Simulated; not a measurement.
Ru:
```
Ru
1.0
    2.55231     0.00000     0.00000
   -1.27615     2.21036     0.00000
    0.00000     0.00000    26.00000
Ru
1
Direct
  0.00000   0.00000   0.50000
```
The run is spin-polarised; directions of the spins, atom by atom: ↑.
Free-standing layer in the xy plane with vacuum along z and no interaction between images.

Relaxed with r²SCAN+D4.

Task: All from r²SCAN+D4 (plane waves, PAW), unless another level is named. Give the electronic character.

Result: metallic.

Task: Next, the work function?

Result: 5.38 eV.

Space group P6/mmm (flat triangular-type). The layer was typed in or built on a layer type; whether it exists free-standing was not checked. It is flat by the symmetry kept. The r²SCAN+D4 relaxation kept the symmetry of its start; its stability against distortions is not shown here. Spin order of the final state: ferromagnetic, chosen from 2 collinear starts compared on coarse meshes (ties went to the first, and starts can fall back to one state), not a proven ground state. Other orbital occupations within this spin state were not tried. The pairwise dispersion correction was not fitted to metals.

Potentials: the later of the program's two PAW sets.
